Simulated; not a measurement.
Polymorphs of AlN, each relaxed with PBEsol (plane waves, PAW):

A: zinc blende (F-43m)
a = 4.3771 Å, b = 4.3771 Å, c = 4.3771 Å, α = 90.00°, β = 90.00°, γ = 90.00°

```tsv
atom	site	symmetry	x	y	z
Al	4a	-43m	0.0000	0.0000	0.0000
N	4d	-43m	0.7500	0.7500	0.7500
```

B: rock salt (Fm-3m)
a = b = c = 4.045 Å, α = β = γ = 90.00°

```
atom  site  symmetry       x       y       z
----  ----  --------  ------  ------  ------
Al      4b      m-3m  0.5000  0.5000  0.5000
N       4a      m-3m  0.0000  0.0000  0.0000
```

C: wurtzite (P6_3mc)
a = b = 3.1136 Å, c = 4.9834 Å, α = β = 90.00°, γ = 120.00°

| atom | site | symmetry | x | y | z |
|---|---|---|---|---|---|
| Al | 2b | 3m. | 0.6667 | 0.3333 | 0.4990 |
| N | 2b | 3m. | 0.3333 | 0.6667 | 0.3810 |

Put the candidates in order of energy per atom at 0 K, lowest first, for PBEsol.

C (+0 meV/atom), A (+22 meV/atom), B (+103 meV/atom)

Give each one's gap.

A 3.19 eV; B 4.55 eV; C 4.10 eV.

Not the usual ambient phase: B. All cells were relaxed under the symmetry of their starts (and spin orders); stability against distortions was not tested throughout.

Energies hold the estimated change up to a 700 eV cutoff; steps of a few meV lie near the error of the meshes.

Potentials: the earlier of the program's two PAW sets. The files were generated under PBE; for other functionals the program regenerates the frozen cores, and for LDA and PBEsol the local potential too.
